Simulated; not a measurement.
The relaxed structure here is a generated cell of V3Si: the first start was made by placing the elements on the sites of a structure type, and the end was not matched to a known phase here, so it may be hypothetical. Known forms of V3Si include space group No. 223.

The end point of a relaxation of V₃Si. Space group Cmcm (No. 63). Level of theory: PBEsol (plane waves to 420 eV, PAW, scalar-relativistic).

```cif
data_Si2V6
_chemical_formula_sum 'V6 Si2'
_space_group_name_H-M_alt 'P 1'
_space_group_IT_number 1
_cell_length_a 5.13297
_cell_length_b 5.13297
_cell_length_c 4.22847
_cell_angle_alpha 90.000
_cell_angle_beta 90.000
_cell_angle_gamma 114.575
loop_
_space_group_symop_operation_xyz
  'x, y, z'
loop_
_atom_site_label
_atom_site_type_symbol
_atom_site_fract_x
_atom_site_fract_y
_atom_site_fract_z
_atom_site_occupancy
V1 V 0.15166 0.36226 0.75000 1
V2 V 0.86691 0.13309 0.25000 1
V3 V 0.63774 0.84834 0.75000 1
V4 V 0.84834 0.63774 0.25000 1
V5 V 0.13309 0.86691 0.75000 1
V6 V 0.36226 0.15166 0.25000 1
Si1 Si 0.65646 0.34354 0.75000 1
Si2 Si 0.34354 0.65646 0.25000 1
```

```json
{
 "volume_per_atom": "12.66 Å³",
 "band_gap": "zero (metallic)",
 "Density of states at the Fermi level": "about 0.77 states/eV/atom (0.05 eV Fermi–Dirac broadening, 10×10×11 k-mesh)",
 "shortest_distances": "Si–V 2.50 Å; V–V 2.50 Å; Si–Si 3.43 Å",
 "k-mesh": "10×10×11"
}
```

Band energies at high-symmetry points (eV from the Fermi level; labels of this space group; no spin-orbit coupling), from −5 eV up to 1.3 eV:

```json
[
 {"point": "Γ", "energies": "-4.10 -4.07 -3.92 -3.49 -3.40 -3.09 -2.88 -2.55 -2.49 -2.30 -1.98 -1.59 -1.24 -1.20 -0.84 -0.74 0.05 0.43 0.50 1.10 1.22"},
 {"point": "Y", "energies": "-3.80 -3.60 -3.41 -3.33 -2.70 -2.08 -1.96 -1.60 -1.44 -1.06 -0.97 -0.80 -0.23 -0.19 0.08 0.55 0.56 0.59 0.73 1.08 1.20"},
 {"point": "C0", "energies": "-4.49 -4.05 -3.75 -3.32 -3.28 -2.47 -2.26 -1.63 -1.52 -1.40 -1.26 -1.05 -0.92 -0.60 -0.50 -0.05 0.33 0.51 0.57 0.60"},
 {"point": "Σ0", "energies": "-4.49 -4.05 -3.75 -3.32 -3.28 -2.47 -2.26 -1.63 -1.52 -1.40 -1.26 -1.05 -0.92 -0.60 -0.50 -0.05 0.33 0.51 0.57 0.60"},
 {"point": "Z", "energies": "-4.78 -4.78 -3.35 -3.35 -3.13 -3.13 -2.43 -2.43 -1.73 -1.73 -1.40 -1.40 -1.35 -1.35 -1.27 -1.27 -0.07 -0.07 0.52 0.52 1.26 1.26"},
 {"point": "A0", "energies": "-4.24 -4.24 -2.81 -2.81 -2.59 -2.59 -1.56 -1.56 -1.22 -1.22 -1.10 -1.10 -0.65 -0.65 -0.26 -0.26 0.23 0.23 0.91 0.91"},
 {"point": "E0", "energies": "-4.24 -4.24 -2.81 -2.81 -2.59 -2.59 -1.56 -1.56 -1.22 -1.22 -1.10 -1.10 -0.65 -0.65 -0.26 -0.26 0.23 0.23 0.91 0.91"},
 {"point": "T", "energies": "-3.72 -3.72 -3.11 -3.11 -2.74 -2.74 -1.56 -1.56 -1.28 -1.28 -0.90 -0.90 -0.69 -0.69 -0.27 -0.27 0.54 0.54 0.61 0.61"}
]
```

No spin polarisation in the result.

It was reached from a disturbed copy of a P6₃22 (No. 182) cell (AFLOW prototype AB3_hP8_182_c_g (as in Fe3C)), against which it lies -0.75 eV/atom.
